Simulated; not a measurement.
Energy over volume and axial ratio for hypothetical TaAs (CsCl type)

hypothetical TaAs (CsCl type)

Space group Pm-3m (No. 221); a = b = c = 3.178 Å, α = β = γ = 90.00°

```tsv
atom	site	symmetry	x	y	z
Ta	1a	m-3m	0.0000	0.0000	0.0000
As	1b	m-3m	0.5000	0.5000	0.5000
```

The relaxed cell is deformed in two ways at once: its volume V is scaled, and at that volume it is stretched along z (the c axis of the conventional cell) so that c/a changes. Fractional atomic positions are held.

Computed with PBEsol (plane waves to 420 eV, PAW, scalar-relativistic). k mesh 15×15×15 (Γ-centred), Fermi-Dirac smearing 0.05 eV. Energies are smeared free energies. Stress and pressure are positive under compression. With partly filled bands, the response to shear is sensitive to the k mesh, so small differences along c/a are uncertain. Spin-orbit coupling is left out, though Ta is heavy. TaAs is run without spin polarisation. TaAs was placed on the CsCl prototype; in this space group it isn't among the measured cells at hand, so it is a hypothetical phase, unless it forms under other conditions. TaAs was relaxed with its symmetry unable to fall. The zero of ΔE is the relaxed starting cell.

ΔE (meV/atom), with V/V₀ across and (c/a)/(c/a)₀ down:

```tsv
(c/a)/(c/a)₀ \ V/V₀	0.920	0.947	0.973	1.000	1.027	1.053	1.080
0.880	228	182	155	144	146	161	186
0.920	143	99	74	65	70	87	114
0.960	90	47	23	16	22	40	69
1.000	73	31	7	0	7	25	54
1.040	87	45	22	14	20	39	68
1.080	128	85	61	53	58	75	103
1.120	189	145	119	109	113	129	156
```

σzz − σxx (GPa), with V/V₀ across and (c/a)/(c/a)₀ down:

```csv
(c/a)/(c/a)₀ \ V/V₀,0.920,0.947,0.973,1.000,1.027,1.053,1.080
0.880,34.7,32.7,30.8,29.1,27.5,26.1,24.7
0.920,27.1,25.7,24.3,23.0,21.7,20.5,19.4
0.960,14.0,13.3,12.5,11.8,11.1,10.5,9.9
1.000,0.0,0.0,0.0,0.0,0.0,0.0,0.0
1.040,-12.2,-11.6,-11.1,-10.6,-10.1,-9.6,-9.2
1.080,-22.8,-21.8,-20.7,-19.7,-18.7,-17.8,-16.9
1.120,-31.4,-29.8,-28.3,-26.9,-25.5,-24.2,-22.9
```

What the scan shows:

| Quantity | Value |
|---|---|
| Lowest place on the grid | V/V₀ = 1.000, (c/a)/(c/a)₀ = 1.000 (0 meV/atom) |
| Highest place on the grid | V/V₀ = 0.920, (c/a)/(c/a)₀ = 0.880 (228 meV/atom) |

The 49 points together took about 8 core-minutes (a rough figure).

(A scan under strain: stresses follow from slopes of the energy per volume, elastic moduli from its curvatures.)
